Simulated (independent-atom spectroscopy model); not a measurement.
# X-ray reflectivity of Sn / InP

Model calculation of the specular X-ray reflectivity by Parratt recursion with Névot-Croce roughness and Henke factors; no beam divergence or background; θ is the grazing angle of incidence, not 2θ. Photon energy 8047.8 eV; layers from the top.

```
layer  density (g/cm³)  thickness (nm)  roughness of its top (nm)
   Sn             6.77            2.78                       0.65
  InP             4.81       substrate                       0.88
```

(θ (°), log₁₀ R): (0.100, -0.03), (0.150, -0.05), (0.200, -0.07), (0.250, -0.12), (0.300, -0.35), (0.350, -0.90), (0.400, -1.22), (0.450, -1.46), (0.500, -1.67), (0.550, -1.84), (0.600, -2.01), (0.650, -2.17), (0.700, -2.32), (0.750, -2.46), (0.800, -2.61), (0.850, -2.75), (0.900, -2.90), (0.950, -3.05), (1.000, -3.19), (1.050, -3.34), (1.100, -3.49), (1.150, -3.64), (1.200, -3.79), (1.250, -3.93), (1.300, -4.08), (1.350, -4.22), (1.400, -4.36), (1.450, -4.50), (1.500, -4.62), (1.550, -4.75), (1.600, -4.86), (1.650, -4.97), (1.700, -5.08), (1.750, -5.18), (1.800, -5.29), (1.850, -5.39), (1.900, -5.49), (1.950, -5.59), (2.000, -5.70), (2.050, -5.81), (2.100, -5.92), (2.150, -6.03), (2.200, -6.15), (2.250, -6.27), (2.300, -6.39), (2.350, -6.51), (2.400, -6.64), (2.450, -6.77), (2.500, -6.90), (2.550, -7.03), (2.600, -7.16), (2.650, -7.30), (2.700, -7.43), (2.750, -7.57), (2.800, -7.71), (2.850, -7.85), (2.900, -7.99), (2.950, -8.13), (3.000, -8.27), (3.050, -8.41)

The reflectivity stays below one half from 0.3° on. Away from its ends the grid shows no minima deeper than 0.02 in log₁₀ R, and log₁₀ R is -8.4 at 3.05°.
